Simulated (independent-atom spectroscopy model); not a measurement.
Model calculation of the specular X-ray reflectivity by Parratt recursion with Névot-Croce roughness and Henke factors; no beam divergence or background; θ is the grazing angle of incidence, not 2θ. Photon energy 17479.3 eV (λ = 0.7093 Å).

Task: A film of La₂O₃ lies on Si (density 2.33 g/cm³, roughness 0.45 nm). What thickness, density and surface roughness give this curve?

(θ (°), log₁₀ R): (0.060, -0.02), (0.070, -0.02), (0.080, -0.02), (0.090, -0.03), (0.100, -0.03), (0.110, -0.04), (0.120, -0.05), (0.130, -0.07), (0.140, -0.12), (0.150, -0.41), (0.160, -0.83), (0.170, -0.80), (0.180, -1.59), (0.190, -1.44), (0.200, -1.24), (0.210, -1.57), (0.220, -2.42), (0.230, -1.94), (0.240, -1.72), (0.250, -1.91), (0.260, -2.61), (0.270, -2.76), (0.280, -2.22), (0.290, -2.17), (0.300, -2.49), (0.310, -3.38), (0.320, -3.05), (0.330, -2.59), (0.340, -2.57), (0.350, -2.91), (0.360, -3.93), (0.370, -3.48), (0.380, -2.97), (0.390, -2.92), (0.400, -3.21), (0.410, -4.18), (0.420, -4.03), (0.430, -3.36), (0.440, -3.24), (0.450, -3.46), (0.460, -4.21), (0.470, -4.79), (0.480, -3.77), (0.490, -3.56), (0.500, -3.69), (0.510, -4.21), (0.520, -5.68), (0.530, -4.23), (0.540, -3.89), (0.550, -3.92), (0.560, -4.27), (0.570, -5.20), (0.580, -4.74), (0.590, -4.25), (0.600, -4.17), (0.610, -4.38), (0.620, -4.94), (0.630, -5.18), (0.640, -4.63), (0.650, -4.44)

Result: The curve was made with thickness 36.7 nm, density 5.61 g/cm³ and roughness 0.98 nm. In a fit the fringe spacing fixes the thickness, the fringe contrast, and the critical angle where the film's is the higher one, the density, and the decay at high angle the roughness. Three successive clear minima on this grid, from 0.52° to 0.63°, give λ/(2Δsin θ) ≈ 37 nm without a refraction correction.
